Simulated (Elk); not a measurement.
Structure from Materials Project entry mp-1226007 (possibly hypothetical), not relaxed further.

A run on CoIr: DFT, PBE, all-electron APW+lo, Dirac cores, scalar-relativistic bands (Elk 11.2.3 with local patches). The input:

```
tasks
  0
  110
  115
  15

xctype
  20

rgkmax
  8.0

gmaxvr
  16.0

lmaxapw
  10

lmaxo
  7

lmaxi
  3

nrmtscf
  2.0

nempty
  8

epspot
  1e-06

epsengy
  1e-05

maxscl
  60

hmaxvr
  6.0

lradstp
  4

swidth
  0.001

mixtype
  0

beta0
  0.05

reducebf
  0.5

spinpol
  .true.

tforce
  .true.

sppath
  './'

avec
  5.05433677759 0.00000000000 0.00000000000
  -2.52716838879 4.37718404868 0.00000000000
  0.00000000000 0.00000000000 7.75264111053

atoms
  2
  'Co.in'
  1
  0.000000000000 0.000000000000 0.000000000000   0.000 0.000 -0.500
  'Ir.in'
  1
  0.666666666667 0.333333333333 0.500000000000   0.000 0.000 0.000

ngridk
  12 12 7
```

Sphere radii set in the species files: Ir 2.33, Co 1.99 bohr.

Total energy and RMS change of the potential by loop (first and last loops):

```csv
loop,E (Ha),RMS ΔV (Ha)
1,-19252.000131,–
2,-19252.376433,2.20e+00
3,-19252.494550,2.09e+00
4,-19252.536357,1.98e+00
5,-19252.550715,1.88e+00
53,-19251.717725,1.60e-01
54,-19251.711949,1.52e-01
55,-19251.706463,1.45e-01
56,-19251.701253,1.37e-01
57,-19251.696304,1.31e-01
58,-19251.691604,1.24e-01
59,-19251.687140,1.18e-01
60,-19251.682901,–
```

Question: Is the run sound, and if not, why?

Answer: No. The loop stopped after 60 iterations without meeting its targets: with linear mixing, beta0 = 0.05 the potential settles too slowly.

The Elk run behind this (2 atoms in its input) lasted 26 min of wall time on one thread (processor not recorded).
